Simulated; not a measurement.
ZrO2 in space group P4_2/nmc (No. 137; Zr on 2a, O on 4d) under volume change, the unnamed program at the PBEsol level (PAW), shape and atoms relaxed at each volume.

```csv
V (Å³/atom),E − E(relaxed) (meV/atom),P (GPa),gap on the k-mesh (eV)
10.092,63.4,22.50,3.86
10.424,26.3,13.53,3.96
10.757,6.1,6.11,4.00
11.090,0.0,0.00,4.02
11.423,5.3,-4.98,3.99
11.755,19.9,-8.95,3.98
12.088,41.9,-12.05,3.97
```

**Question.** What does a third-order Birch–Murnaghan fit give for V₀, B₀ and B′?

**Answer.** V₀ = 11.09 Å³/atom, B₀ = 181 GPa, B′ = 5.9.

This is a known high-temperature phase of the composition, computed here at zero temperature. Symmetry was held in the PBEsol relaxation; its stability against distortions is not shown here. The run is not spin-polarised. Spin–orbit coupling is left out wherever it is not named.

Potentials: the earlier of the program's two PAW sets. The files were generated under PBE; for other functionals the program regenerates the frozen cores, and for LDA and PBEsol the local potential too.
